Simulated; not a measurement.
Input:

Input:
```yaml
crystal:
  lattice:
    - [-2.8982248686, 2.8982248686, 6.0842375247]
    - [2.8982248686, -2.8982248686, 6.0842375247]
    - [2.8982248686, 2.8982248686, -6.0842375247]
  atoms:
    - { symbol: Na, position: [0.0, 0.0, 0.0] }
    - { symbol: Na, position: [0.75, 0.25, 0.5] }
    - { symbol: La, position: [0.25, 0.75, 0.5] }
    - { symbol: La, position: [0.5, 0.5, 0.0] }
    - { symbol: S, position: [0.4870859968, 0.9870859968, 0.5] }
    - { symbol: S, position: [0.7370859968, 0.7370859968, 0.0] }
    - { symbol: S, position: [0.2629140032, 0.2629140032, 0.0] }
    - { symbol: S, position: [0.0129140032, 0.5129140032, 0.5] }
kpoints:
  mp_grid: { grid: [7, 7, 7] }
  band_path:
    path:
      - [[0.0, 0.0, 0.0], [0.0, 0.0, 0.5], [0.25, 0.25, 0.25], [0.0, 0.5, 0.0], [0.0, 0.0, 0.0], [0.5, 0.5, -0.5], [0.306727265, 0.693272735, -0.306727265]]  # Γ-X-P-N-Γ-M-S
      - [[-0.306727265, 0.306727265, 0.306727265], [0.0, 0.0, 0.0]]  # S_0-Γ
      - [[0.0, 0.0, 0.5], [-0.11345453, 0.11345453, 0.5]]  # X-R
      - [[0.5, 0.5, -0.11345453], [0.5, 0.5, -0.5]]  # G-M
      - [VBM, CBM]
    npoints: 12
hamiltonian:
  xc: r2scan
  pseudopotentials: { kind: paw }
scf:
  n_extra_bands: 16
  convergence: { dr2_threshold: 0.0000000001 }
  occupations: { method: fixed }
checkpoint: { write: static.run }
output:
  forces: true
  stress: true
  eigenvalues: true
  cutoff_correction: 700 eV
  dos:
    e_range: [-15.0, 12.0]
    de: 0.05
    nscf_kmesh: { grid: [10, 10, 10] }
    projected: { site_lists: { cell: [La, Na, S] } }
```

Output (shortened):

```
La: projections on atomic orbitals take those of the free atom [Kr 4d10] 4f0 5s2 5p6 5d1 6s2, of charge +0.00 (hamiltonian.pseudopotentials.projection_atoms) …
Pseudopotential: Na, paw, valence charge 9
Pseudopotential: La, paw, valence charge 11
Pseudopotential: S, paw, valence charge 6
Functional definition: r2SCAN
Crystal: 8 atoms, lattice volume = 204.423 Å³
Basis set: ecut = 500 eV, 5167 PW (Γ), exchange–correlation on 216×216×216 points (64 copies of the dense FFT grid, shifted against one another)
Bands: 48, of which v1, the nominal top of the filled ones, is band 32 counted from 1 (31 counted from 0)
Symmetry: 16 space group operations
Space group: I41/amd (ITA 141), of the structure as read, at distance tolerance 5.9e-5 Å
k-points: 40 of 343
SCF iter   1: F=—  HF=-19146.830735 eV  |F-HF|=—  |Δ(HF+E_count)|=         —  Δρ=7.45e-3  dr2=1.53e-1  dr2_τ=2.63e-2  ethr=1.77e-3  ⟨swp⟩=5.0  Hψ=5512  notcnv=0  defer=538
preconditioner: auto → Resta (q_TF=auto, 2.248 Å⁻¹)
SCF iter   2: F=—  HF=-19146.899566 eV  |F-HF|=—  |Δ(HF+E_count)|=   6.88e-2  Δρ=2.95e-3  dr2=2.16e-2  dr2_τ=1.59e-3  ethr=2.40e-4  ⟨swp⟩=3.0  Hψ=3561  notcnv=0  defer=543
SCF iter   3: F=—  HF=-19146.895265 eV  |F-HF|=—  |Δ(HF+E_count)|=   4.30e-3  Δρ=7.64e-4  dr2=8.71e-4  dr2_τ=5.47e-5  ethr=3.38e-5  ⟨swp⟩=3.5  Hψ=2990  notcnv=0  defer=557
SCF iter   4: F=—  HF=-19146.895480 eV  |F-HF|=—  |Δ(HF+E_count)|=   2.15e-4  Δρ=1.53e-4  dr2=6.92e-5  dr2_τ=2.15e-6  ethr=1.36e-6  ⟨swp⟩=2.0  Hψ=2773  notcnv=0  defer=552
SCF iter   5: F=—  HF=-19146.895488 eV  |F-HF|=—  |Δ(HF+E_count)|=   8.00e-6  Δρ=4.22e-5  dr2=3.27e-6  dr2_τ=4.11e-7  ethr=1.08e-7  ⟨swp⟩=2.2  Hψ=2410  notcnv=0  defer=540
SCF iter   6: F=—  HF=-19146.895487 eV  |F-HF|=—  |Δ(HF+E_count)|=   5.33e-7  Δρ=7.96e-6  dr2=8.95e-8  dr2_τ=7.09e-9  ethr=5.11e-9  ⟨swp⟩=2.0  Hψ=3120  notcnv=0  defer=481
SCF iter   7: F=—  HF=-19146.895487 eV  |F-HF|=—  |Δ(HF+E_count)|=   7.31e-8  Δρ=1.39e-6  dr2=6.09e-9  dr2_τ=2.94e-10  ethr=1.40e-10  ⟨swp⟩=2.0  Hψ=2668  notcnv=0  defer=481
SCF iter   8: F=—  HF=-19146.895487 eV  |F-HF|=—  |Δ(HF+E_count)|=   1.89e-9  Δρ=3.95e-7  dr2=3.07e-10  dr2_τ=1.22e-11  ethr=9.52e-12  ⟨swp⟩=2.1  Hψ=2608  notcnv=0  defer=481
SCF iter   9: F=-19146.895487 eV  HF=-19146.895487 eV  |F-HF|=7.28e-12  |Δ(HF+E_count)|=  8.00e-11  Δρ=8.28e-8  dr2=1.42e-11  dr2_τ=1.28e-12  ethr=1.00e-12  ⟨swp⟩=13.0  Hψ=11000  notcnv=0
SCF 1 converged in 9 iterations: F = -19146.895487 eV  dr2 = 1.42e-11
NSCF: frozen V_eff on 30 k-points
NSCF: frozen V_eff on 30 k-points
NSCF: frozen V_eff on 30 k-points
NSCF: frozen V_eff on 13 k-points
NSCF: frozen V_eff on 8 k-points
NSCF: frozen V_eff on 7 k-points
NSCF: frozen V_eff on 7 k-points
NSCF: frozen V_eff on 6 k-points
NSCF: frozen V_eff on 6 k-points
NSCF: frozen V_eff on 3 k-points
NSCF: frozen V_eff on 125 k-points
NSCF: frozen V_eff on 102 k-points
SCF converged after 9 iterations
Free energy (F): -19146.895487 eV
Harris-Foulkes:  -19146.895487 eV  (|F-HF|=7.28e-12)
Internal energy: -19146.895487 eV  (E = F + TS)
E sigma→0 (E₀):  -19146.895487 eV
Estimated correction to a cutoff of 700 eV: -0.008003 eV
Fermi energy:    5.024930 eV
--- Per-component energies (eV) ---
  E_band       = -584.783699
  E_kinetic    = 1052.798034
  E_local      = -3828.728675  (includes V_loc(G=0)·N_el)
  E_nonlocal   = 534.128135
  E_hartree    = 1340.010435
  E_xc         = -708.012550
  E_vxc        = -813.224311  (∫ρ·V_xc dr)
  E_paw        = -13850.269917  (= ΣΔE_a)
  E_vpaw       = -253.809892  (= ΣTr[D̂ρ^β])
  E_aug_tail   = 0.000005  (compensation charges beyond the density's cutoff)
  E_vtau       = 44.032308  (kinetic-family band-sum trace: ∫τ·v_τ [+ j·A + Jᵃ·Aᵃ] dr)
  E_ewald      = -3686.466379
  E_core_change = -0.354577  (= ΣΔE_core)
  E_smearing   =  0.000000  (= −TS)
  E_closure    =  0.000000  (closes the sum)
  Σ components = -19146.895487   (vs F -19146.895487, Δ=0.00e0)
  [band-id]    e_kinetic+e_local+e_nonlocal+2·e_hartree+e_vxc+e_vpaw+e_augmentation_tail+e_vtau = -584.783525   (vs E_band -584.783699, Δ=1.75e-4)
--- Forces (eV/Å), atoms counted from 1 ---
  atom   1  Na     0.00000000     0.00000000     0.00000000
  atom   2  Na     0.00000000     0.00000000     0.00000000
  atom   3  La     0.00000000     0.00000000     0.00000000
  atom   4  La     0.00000000     0.00000000     0.00000000
  atom   5  S      0.00000000     0.00000000    -0.00066299
  atom   6  S      0.00000000     0.00000000    -0.00066299
  atom   7  S      0.00000000     0.00000000     0.00066299
  atom   8  S      0.00000000     0.00000000     0.00066299
  max |Σ_I F_I| component: 3.35e-18 eV/Å
--- Stress (GPa, compression-positive) ---
        0.003593       0.000000       0.000000
        0.000000       0.003593       0.000000
        0.000000       0.000000      -0.002544
  P = ⅓ Tr σ = 0.0015 GPa (0.015 kbar)
--- Band table (eV; the first three rows and the last of 40) ---
  k-point 0: bands = ["-47.3357", "-47.3355", "-26.9164", "-26.8725", "-17.7686", "-17.7636", "-17.7441", "-17.7441", "-17.7423", "-17.7423", "-10.5643", "-10.3412", "-10.3412", "-10.2300", "-10.2300", "-10.2068", "-6.2115", "-5.9503", "-5.6319", "-5.5626", …
  k-point 1: bands = ["-47.3357", "-47.3355", "-26.9139", "-26.8743", "-17.7684", "-17.7639", "-17.7442", "-17.7442", "-17.7426", "-17.7425", "-10.5898", "-10.4313", "-10.3686", "-10.2736", "-10.2197", "-10.1552", "-6.0764", "-5.8455", "-5.5465", "-5.4800", …
  k-point 2: bands = ["-47.3356", "-47.3355", "-26.9071", "-26.8797", "-17.7678", "-17.7647", "-17.7443", "-17.7442", "-17.7432", "-17.7431", "-10.6439", "-10.5622", "-10.4249", "-10.3662", "-10.1905", "-10.1163", "-5.7624", "-5.6084", "-5.3471", "-5.2944", …
  k-point 39: bands = ["-47.3356", "-47.3356", "-26.8954", "-26.8933", "-17.7662", "-17.7660", "-17.7447", "-17.7446", "-17.7421", "-17.7418", "-10.4825", "-10.4284", "-10.3708", "-10.3183", "-10.1986", "-10.1937", "-5.8933", "-5.8650", "-5.7072", "-5.6695", …
```

Cost: around 5 core-minutes (rough) on shared cores.

Space group I4_1/amd. The first step of the workflow began from a Materials Project structure, measured or hypothetical; the Crystallography Open Database copy checked does not list it. Its standing as an ambient phase is unchecked. The r²SCAN relaxation kept the symmetry of its start; its stability against distortions is not shown here. Spin–orbit coupling is left out wherever it is not named.

Potentials: the later of the program's two PAW sets.

The program is a plane-wave DFT code.
